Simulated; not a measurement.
Cu3Ge:
```cif
data_Cu6Ge2
_chemical_formula_sum 'Cu6 Ge2'
_space_group_name_H-M_alt 'Pmmn :1'
_space_group_IT_number 59
_space_group_name_Hall 'P 2 2ab -1ab'
_cell_length_a 4.15748
_cell_length_b 5.21774
_cell_length_c 4.50526
_cell_angle_alpha 90.000
_cell_angle_beta 90.000
_cell_angle_gamma 90.000
loop_
_space_group_symop_operation_xyz
  'x, y, z'
  '-x, -y, z'
  'x+1/2, -y+1/2, -z'
  '-x+1/2, y+1/2, -z'
  '-x+1/2, -y+1/2, -z'
  'x+1/2, y+1/2, -z'
  '-x, y, z'
  'x, -y, z'
loop_
_atom_site_label
_atom_site_type_symbol
_atom_site_symmetry_multiplicity
_atom_site_Wyckoff_symbol
_atom_site_fract_x
_atom_site_fract_y
_atom_site_fract_z
_atom_site_occupancy
Cu1 Cu 2 b 0.00000 0.50000 0.16610 1
Cu2 Cu 4 e 0.00000 0.25154 0.66329 1
Ge1 Ge 2 a 0.00000 0.00000 0.17268 1
```

Relaxed at zero pressure with PBEsol in a plane-wave PAW code.

Q: The volume is raised by 6 % and shape and atoms relax at that volume. What pressure results, and how do the axes share the change?

A: -7.5 GPa; a 1.7 %, b 2.1 %, c 2.0 %; the energy rises by 18 meV/atom.

Q: Give the new structure.

A: 
Space group Pmmn, origin choice 1 (No. 59); a = 4.230 Å, b = 5.330 Å, c = 4.596 Å, α = 90.00°, β = 90.00°, γ = 90.00°

```json
[
 {"atom": "Cu", "site": "2b", "symmetry": "mm2", "x": "0.0000", "y": "0.5000", "z": "0.1666"},
 {"atom": "Cu", "site": "4e", "symmetry": "m..", "x": "0.0000", "y": "0.2519", "z": "0.6626"},
 {"atom": "Ge", "site": "2a", "symmetry": "mm2", "x": "0.0000", "y": "0.0000", "z": "0.1733"}
]
```

The phase is kept; no other phase was compared at this pressure.

The first step of the workflow began from a Materials Project structure, measured or hypothetical; the Crystallography Open Database copy checked does not list it. Its standing as an ambient phase is unchecked. The cell was relaxed with PBEsol under the symmetry of its start; whether a distortion lowers the energy is not shown. The run is not spin-polarised.

Potentials: the earlier of the program's two PAW sets. The files were generated under PBE; for other functionals the program regenerates the frozen cores, and for LDA and PBEsol the local potential too.
